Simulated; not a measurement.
Here is the system:

Hf$_{2}$GeB$_{2}$:
```
CELL_PARAMETERS angstrom
      3.14860     0.00000     0.00000
     -1.57430     2.72677     0.00000
      0.00000     0.00000     7.69865
ATOMIC_POSITIONS crystal
  Hf 0.33333 0.66667 0.71692
  Hf 0.33333 0.66667 0.28308
  Ge 0.00000 0.00000 0.00000
  B  0.00000 0.00000 0.50000
  B  0.66667 0.33333 0.50000
```

This is the PBEsol-relaxed structure.

Q: All from plane-wave PAW PBEsol, unless another level is named. Give the electronic character.

A: metallic (no gap).

Q: Next, the density of states at the Fermi level?

A: 0.21 states/eV per atom (mean over ±0.08 eV).

Q: What about the gap with spin–orbit coupling?

A: none (metallic).

Space group P-6m2. The start of the workflow was typed in or built on a structure type; neither database checked (COD, Materials Project) lists it. Whether it is the stable phase at ambient conditions was not checked. The PBEsol relaxation kept the symmetry of its start; whether a distortion lowers the energy is not shown. No spin polarisation was allowed. Spin–orbit coupling is left out wherever it is not named.

Potentials: the earlier of the program's two PAW sets. The files were generated under PBE; for other functionals the program regenerates the frozen cores, and for LDA and PBEsol the local potential too.
